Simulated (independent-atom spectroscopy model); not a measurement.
**Simulated characterisation of Sr₂Bi₂Se₃O₂**

Density 6.225 g/cm³ (from a DFT-relaxed cell); formula mass 862 g/mol; mass fractions Sr 20.3 %, Bi 48.5 %, Se 27.5 %, O 3.7 %.

**Photoelectron survey.** Simulated without chemical shifts from Dirac-Slater cross sections, dipole angular factors and TPP-2M paths; analyser transmission is flat. The TPP-2M gap parameter is set to 0, which shortens the paths if the solid is an insulator. Listed are full shells bound by more than 14 eV, with kinetic energy above 150 eV and area above 1 % of the strongest (a doublet is listed only if both partners pass the cuts on binding and kinetic energy, and then whole if its stronger partner passes 1 %); Auger lines and the 2s levels of N, O and F are left out, and shallow levels are bands in real solids.

Conditions: photon energy 1253.6 eV, 54.7° between source and analyser.

```
binding energy (eV)  assignment  relative intensity
               20.1    Sr 4p3/2                 3.5
               21.6    Sr 4p1/2                 1.8
               23.8    Bi 5d5/2                11.4
               26.9    Bi 5d3/2                 7.9
               38.9       Sr 4s                 1.9
               54.6    Se 3d5/2                16.9
               55.5    Se 3d3/2                11.6
               92.6    Bi 5p3/2                 8.6
              119.0    Bi 5p1/2                 3.1
              134.2    Sr 3d5/2                22.9
              136.0    Sr 3d3/2                15.7
              157.0    Bi 4f7/2               100.0
              159.3       Bi 5s                 3.2
              160.7    Se 3p3/2                28.9
              162.3    Bi 4f5/2                77.9
              166.5    Se 3p1/2                14.8
              229.6       Se 3s                12.4
              270.0    Sr 3p3/2                25.5
              280.3    Sr 3p1/2                12.9
              358.7       Sr 3s                 9.7
              440.1    Bi 4d5/2                62.2
              464.0    Bi 4d3/2                40.6
              532.0        O 1s                15.1
              678.8    Bi 4p3/2                22.9
              805.2    Bi 4p1/2                 5.5
              939.0       Bi 4s                 4.5
```

**Core-loss edges.** Calculated core-loss signals from Born partial cross sections, each subshell integrated from its own tabulated edge; fine structure, white lines and giant resonances are missing. Listed are K, p, d and f edges from 35 to 3200 eV; where a pair is split by more than 0.35 of the window only the lower edge is given, and overlap of windows is ignored.

Conditions: 100 keV beam, collection semi-angle 50 mrad, window 100 eV.

| edge (eV) | assignment | relative intensity | cross section (b) |
| --- | --- | --- | --- |
| 55 | Se M4,5 | 100.0 | 228000 |
| 93 | Bi O2,3 | 20.7 | 70700 |
| 134 | Sr M4,5 | 27.4 | 93500 |
| 157 | Bi N6,7 | 6.8 | 23100 |
| 161 | Se M2,3 | 8.1 | 18400 |
| 270 | Sr M2,3 | 3.1 | 10700 |
| 440 | Bi N4,5 | 1.1 | 3880 |
| 532 | O K | 0.84 | 2880 |
| 679 | Bi N3 | 0.28 | 971 |
| 1434 | Se L3 | 0.30 | 681 |
| 1940 | Sr L3 | 0.096 | 327 |
| 2580 | Bi M5 | 0.076 | 260 |

**X-ray optical constants.** With n = 1 − δ + iβ, δ and β are computed by summing Henke factors over the formula unit; they are rough near edges. The attenuation length counts photoabsorption alone, and no critical angle is given where β exceeds 0.3 δ.

```csv
hν (eV),δ,β,attenuation length (μm),critical angle (°)
183.3,7.749e-03,7.045e-03,0.0764,–
433,2.745e-03,2.014e-03,0.113,–
1740,2.673e-04,8.476e-05,0.669,–
2293.2,1.619e-04,4.739e-05,0.908,1.03
3800,7.001e-05,1.682e-05,1.54,0.678
9251.7,1.216e-05,7.238e-07,14.7,0.283
22162.9,2.187e-06,1.453e-07,30.6,0.120
```

The total electron density is 1.57 per Å³.

**Electron mean free paths.** Computed with TPP-2M (inelastic) and free-atom Dirac partial waves (elastic, transport); the effective attenuation length for overlayers is L = λ(1 − 0.738 ω) with albedo ω = λ/(λ + λ_tr). The TPP-2M gap parameter is set to 0, which shortens the paths if the solid is an insulator. Both formulas are extrapolated above 2 keV.

TPP-2M valence count per formula unit: 44; free-electron plasmon energy 16.2 eV.

| energy (eV) | inelastic λ (nm) | elastic (nm) | transport (nm) | albedo | attenuation length (nm) |
| --- | --- | --- | --- | --- | --- |
| 273 | 0.870 | 0.587 | 2.27 | 0.277 | 0.692 |
| 300 | 0.923 | 0.619 | 2.39 | 0.278 | 0.733 |
| 500 | 1.30 | 0.827 | 3.42 | 0.275 | 1.03 |
| 1400 | 2.79 | 1.47 | 9.41 | 0.229 | 2.32 |
| 3000 | 5.12 | 2.28 | 24.2 | 0.174 | 4.46 |
| 5000 | 7.79 | 3.11 | 48.8 | 0.138 | 7.00 |
| 9640 | 13.5 | 4.73 | 126 | 0.097 | 12.6 |
| 10000 | 13.9 | 4.84 | 133 | 0.095 | 13.0 |
